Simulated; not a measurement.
The relaxed structure here is a generated cell of AlFe: the first start was made by placing the elements on the sites of a structure type, and the end was not matched to a known phase here, so it may be hypothetical. Known forms of AlFe include space group No. 221.

A relaxed structure of AlFe. Calculation: PBEsol (plane waves to 420 eV, PAW, scalar-relativistic).

```
CELL_PARAMETERS angstrom
      1.32714    -4.75855     0.00000
      1.32714     4.75855     0.00000
      0.00000     0.00000     3.94169
ATOMIC_POSITIONS crystal
  Fe 0.56321 0.43679 0.75000
  Fe 0.43679 0.56321 0.25000
  Al 0.83186 0.16814 0.75000
  Al 0.16814 0.83186 0.25000
```

Question: Determine the symmetry and give the standard cell with its independent sites.

Answer: Space group Cmcm (No. 63); a = 2.6543 Å, b = 9.5171 Å, c = 3.9417 Å, α = β = γ = 90.00°

```
atom  site  symmetry       x       y       z
----  ----  --------  ------  ------  ------
Fe      4c       m2m  0.0000  0.5632  0.2500
Al      4c       m2m  0.0000  0.1681  0.7500
```

Question: Give the shortest distances between elements (the closest pairs, up to four, under 3.6 Å).

Answer: Fe–Fe 2.31 Å; Al–Fe 2.56 Å; Al–Al 2.65 Å.

```json
{
  "volume_per_atom": "12.45 Å³",
  "band_gap": "no gap (metallic)",
  "magnetic_moment": "net 0.74 μB/atom, ferromagnetic"
}
```

Spin state reached: ferromagnetic (net 0.74 μB/atom), from parallel starting moments; other spin orders were not run from this start.

The run could not lose the symmetry of its start, so the end can be a saddle point.
